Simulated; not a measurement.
Input file for the program:

Input:
```yaml
crystal:
  lattice:
    - [0.0, 4.0049792988, 4.0049792988]
    - [4.0049792988, 0.0, 4.0049792988]
    - [4.0049792988, 4.0049792988, 0.0]
  atoms:  # starting moments were set by site and are not shown
    - { symbol: Ce, position: [0.5, 0.5, 0.5] }
    - { symbol: Ce, position: [0.75, 0.75, 0.75] }
    - { symbol: Al, position: [0.125, 0.125, 0.125] }
    - { symbol: Al, position: [0.625, 0.125, 0.125] }
    - { symbol: Al, position: [0.125, 0.125, 0.625] }
    - { symbol: Al, position: [0.125, 0.625, 0.125] }
kpoints:
  mp_grid: { grid: [9, 9, 9] }
hamiltonian:
  xc: r2scan
  pseudopotentials: { kind: paw }
magnetization: { spin_polarized: true }
scf:
  occupations: { method: gaussian, width: 0.1 }
relax:
  f_tol: 0.01
  max_steps: 60
  cell: { stress_tol: 0.008 }
output: { eigenvalues: true, populations: true }
```

Output (shortened):

```
Ce: projections on atomic orbitals take those of the free atom [Kr 4d10] 4f1 5s2 5p6 5d1 6s2, of charge +0.00 (hamiltonian.pseudopotentials.projection_atoms) …
Pseudopotential: Ce, paw, valence charge 12
Pseudopotential: Al, paw, valence charge 3
Functional definition: r2SCAN
Crystal: 6 atoms, lattice volume = 128.479 Å³
Basis set: ecut = 500 eV, 3287 PW (Γ), exchange–correlation on 180×180×180 points (64 copies of the dense FFT grid, shifted against one another)
Bands: 37, of which v1, the nominal top of the filled ones, is band 18 counted from 1 (17 counted from 0)
Symmetry: 48 space group operations
Space group: Fd-3m (ITA 227), of the structure as read, at distance tolerance 5.0e-5 Å
k-points: 35 of 729
Mixer restart at iter 1: flushing history
spin=Collinear: Kerker preconditioning applied to the charge; magnetization (m = ρ↑ − ρ↓) channel mixes plain (no charge-response kernel on spin).
Mixer restart at iter 5: flushing history
Mixer restart at iter 15: flushing history
Mixer restart at iter 23: flushing history
Mixer restart at iter 24: flushing history
Mixer restart at iter 25: flushing history
SCF 1 converged in 30 iterations: F = -15344.201684 eV  dr2 = 1.61e-8
relax step   1: F+E_penalty+E_count = -15344.20168393 eV  Δ(F+E_penalty+E_count) = +0.000e0 eV  max|allowed force component| = 1.388e-17 eV/Å  Δτ_max = 0.0000 Å  P = -0.040 GPa  Ω = 128.479 Å³  (30 SCF iters, dr2 threshold 1.00e-7 eV, accepted)
Crystal: 6 atoms, lattice volume = 128.369 Å³
Starting moments: ...; this step starts from the density that it was given
spin=Collinear: Kerker preconditioning applied to the charge; magnetization (m = ρ↑ − ρ↓) channel mixes plain (no charge-response kernel on spin).
SCF 2 converged in 6 iterations: F = -15344.201702 eV  dr2 = 2.77e-9
relax step   2: F+E_penalty+E_count = -15344.20170192 eV  Δ(F+E_penalty+E_count) = -1.799e-5 eV  max|allowed force component| = 6.245e-17 eV/Å  Δτ_max = 0.0000 Å  P = +0.020 GPa  Ω = 128.369 Å³  energy of the carried Pulay correction = +1.148e-5 eV  (6 SCF …
Crystal: 6 atoms, lattice volume = 128.407 Å³
spin=Collinear: Kerker preconditioning applied to the charge; magnetization (m = ρ↑ − ρ↓) channel mixes plain (no charge-response kernel on spin).
SCF 3 converged in 6 iterations: F = -15344.201700 eV  dr2 = 2.34e-10
relax step   3: F+E_penalty+E_count = -15344.20170040 eV  Δ(F+E_penalty+E_count) = +1.527e-6 eV  max|allowed force component| = 7.440e-17 eV/Å  Δτ_max = 0.0000 Å  P = +0.000 GPa  Ω = 128.407 Å³  energy of the carried Pulay correction = +7.581e-6 eV  (6 SCF …
Crystal: 6 atoms, lattice volume = 128.407 Å³
spin=Collinear: Kerker preconditioning applied to the charge; magnetization (m = ρ↑ − ρ↓) channel mixes plain (no charge-response kernel on spin).
SCF 4 converged in 10 iterations: F = -15344.201695 eV  dr2 = 1.38e-12
relax step   4: F+E_penalty+E_count = -15344.20169476 eV  Δ(F+E_penalty+E_count) = +5.639e-6 eV  max|allowed force component| = 6.958e-17 eV/Å  Δτ_max = 0.0000 Å  P = +0.000 GPa  Ω = 128.407 Å³  stress off target by 2.24e-5 GPa  SCF on the basis re-selected …
the relaxation's final electronic state is not compared with the one that a single-point calculation of its input finds at the relaxed geometry …
SCF converged after 10 iterations
Stability not checked (another_mixer)
Magnetization: 2.1033 μB (19.0516 up, 16.9484 down)
Absolute magnetization: 2.2210 μB (∫|ρ↑−ρ↓|, with the PAW one-centre terms)
Spin contamination: 0.0493 ħ² per cell (⟨S²⟩ above its minimum at these occupations)
Per-site moments (μB) at R_I (Å): [(0.9546694157092779, 1.3695546769872142), (0.9546694157092783, 1.369554676987214), (-0.007045080533549759, 1.1679601528874028), (-0.007045080533549834, 1.1679601528874026), (-0.0070450805335497396, 1.1679601528874026), …
Free energy (F): -15344.201695 eV
Harris-Foulkes:  -15344.201695 eV  (|F-HF|=7.28e-12)
Internal energy: -15344.187887 eV  (E = F + TS)
E sigma→0 (E₀):  -15344.194791 eV
Entropy (-TS):   -0.013807 eV (-2.301 meV/atom)
Fermi energy:    10.649094 eV
--- Per-component energies (eV) ---
  E_band       = -36.692160
  E_kinetic    = 831.081627
  E_local      = -1000.884977  (includes V_loc(G=0)·N_el)
  E_nonlocal   = -42.637690
  E_hartree    = 371.393166
  E_xc         = -583.540990
  E_vxc        = -676.699899  (∫ρ·V_xc dr)
  E_paw        = -12888.013377  (= ΣΔE_a)
  E_vpaw       = 75.835310  (= ΣTr[D̂ρ^β])
  E_aug_tail   = -0.000003  (compensation charges beyond the density's cutoff)
  E_vtau       = 33.827179  (kinetic-family band-sum trace: ∫τ·v_τ [+ j·A + Jᵃ·Aᵃ] dr)
  E_ewald      = -2031.509965
  E_core_change = -0.075679  (= ΣΔE_core)
  E_smearing   = -0.013807  (= −TS)
  E_closure    = 0.000000  (closes the sum)
  Σ components = -15344.201695   (vs F -15344.201695, Δ=0.00e0)
--- Forces (eV/Å), atoms counted from 1 ---
  atom   1  Ce     0.00000000     0.00000000     0.00000000
  atom   2  Ce     0.00000000     0.00000000     0.00000000
  atom   3  Al     0.00000000     0.00000000     0.00000000
  atom   4  Al     0.00000000     0.00000000     0.00000000
  atom   5  Al     0.00000000     0.00000000     0.00000000
  atom   6  Al     0.00000000     0.00000000     0.00000000
  max |Σ_I F_I| component: 1.85e-17 eV/Å
--- Stress (GPa, compression-positive) ---
        0.000022       0.000000       0.000000
        0.000000       0.000022       0.000000
        0.000000       0.000000       0.000022
  P = ⅓ Tr σ = 0.0000 GPa (0.000 kbar)
--- Band table (eV; the first three rows and the last of 70) ---
  k-point 0 ↑: bands = ["-25.2029", "-24.9381", "-7.8826", "-7.8826", "-7.8826", "-7.2924", "-7.2924", "-7.2924", "1.3924", "6.7413", "7.5599", "7.5599", "7.5599", "7.9858", "7.9858", "8.3082", "8.3082", "8.3082", "10.1609", "10.7190", "11.3477", "11.3477", …
  k-point 1 ↑: bands = ["-25.1971", "-24.9441", "-7.8948", "-7.8948", "-7.8896", "-7.2921", "-7.2795", "-7.2795", "1.5027", "6.1953", "7.2167", "7.2167", "7.7679", "8.2920", "8.2920", "8.5169", "8.5169", "8.5313", "10.2003", "10.7145", "11.3352", "11.3393", …
  k-point 2 ↑: bands = ["-25.1808", "-24.9608", "-7.9234", "-7.9234", "-7.9104", "-7.2875", "-7.2492", "-7.2492", "1.8119", "5.3979", "6.8537", "6.8537", "7.5210", "8.4354", "8.4354", "9.2076", "9.2076", "9.4679", "10.2504", "10.7346", "11.2592", "11.3175", …
  k-point 34 ↓: bands = ["-24.6062", "-24.5716", "-7.6888", "-7.6588", "-7.2652", "-7.1500", "-6.7315", "-6.7133", "3.1968", "3.5757", "6.2440", "6.5265", "8.7197", "8.7757", "9.3084", "9.7149", "10.5123", "10.9866", "11.5586", "11.6047", "11.7129", …
--- Relaxed structure (3 steps of the walk, 3 accepted, 1 SCFs on fresh bases) ---
  F+E_penalty+E_count = -15344.20169476 eV   max|allowed force component| = 6.958e-17 eV/Å   (the final SCF, on the basis selected at the relaxed cell)
  cell:  # Å, volume = 128.4066 Å³
    - [0.0, 4.0042305176356825, 4.0042305176356825]
    - [4.0042305176356825, 0.0, 4.0042305176356825]
    - [4.0042305176356825, 4.0042305176356825, 0.0]
  atoms:
    - { symbol: Ce, position: [0.5, 0.5, 0.5] }
    - { symbol: Ce, position: [0.75, 0.75, 0.75] }
    - { symbol: Al, position: [0.125, 0.125, 0.125] }
    - { symbol: Al, position: [0.6250000000000001, 0.125, 0.12499999999999994] }
    - { symbol: Al, position: [0.125, 0.125, 0.6250000000000001] }
    - { symbol: Al, position: [0.125, 0.6250000000000001, 0.12499999999999994] }
--- Löwdin populations: 6 sites ---
  site symbol       q [e]    m [muB]
     0     Ce     11.8528     1.0634
     1     Ce     11.8528     1.0634
     2     Al      3.0376    -0.0060
     3     Al      3.0376    -0.0060
     4     Al      3.0376    -0.0060
     5     Al      3.0376    -0.0060
  spilling = 0.004002 (of n_electrons = 36.000000)
```

Cost: about 6 core-minutes (a rough figure) on shared cores.

The first step of the workflow began from a Materials Project structure, measured or hypothetical; the Crystallography Open Database files this formula in space group No. 227, but the cells were not matched. Whether it is the stable phase at ambient conditions was not checked. Symmetry was held in the r²SCAN relaxation; its stability against distortions is not shown here. The run shown started spin-polarised and ended ferromagnetic; the last run of the workflow is ferromagnetic, chosen from 2 collinear starts compared on coarse meshes (ties went to the first, and starts can fall back to one state), not a proven ground state. Caveat: open 4f shells can settle in a state that is not the lowest. No Hubbard U is applied. Spin–orbit coupling is left out wherever it is not named.

Potentials: the later of the program's two PAW sets.

The program is a plane-wave DFT code.
